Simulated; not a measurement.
AlV2C:
```xyz
8
Lattice="2.8867 0.0000 0.0000 -1.4433 2.4999 0.0000 0.0000 0.0000 13.1117" Properties=species:S:1:pos:R:3 pbc="T T T"
Al     0.0000     1.6666     3.2779
Al     1.4433     0.8333     9.8338
V      0.0000     1.6666     7.6766
V      1.4433     0.8333     5.4352
V      1.4433     0.8333     1.1207
V      0.0000     1.6666    11.9910
C      0.0000     0.0000     0.0000
C      0.0000     0.0000     6.5559
```

Relaxed with r²SCAN.

Q: Decompose the optical modes at the zone centre into irreducible representations, and say which are infrared and Raman allowed.

A: Point group 6/mmm: Γ_opt = A1g + 2A2u + 2B1g + 2B2u + E1g + 2E1u + 2E2g + 2E2u. Infrared: A2u, E1u. Raman: A1g, E1g, E2g.

Q: Assign frequencies (DFPT, DFT-r²SCAN with PAW potentials).

A: E2u 111, E2g 162, B2u 167, E1u 198, E1g 256, E2g 258, B1g 268, A2u 358, A1g 361, B1g 393, A2u 661, B2u 661, E1u 700, E2u 700 cm⁻¹.

Subscripts of B labels follow the axes of the standard setting.

Space group P6_3/mmc. The cell was relaxed with r²SCAN under the symmetry of its start. No spin polarisation was allowed. As this level gives no gap, phonon frequencies hold no LO–TO term and depend on the k-mesh and smearing (Fermi–Dirac, 0.1 eV here).

Potentials: the later of the program's two PAW sets.
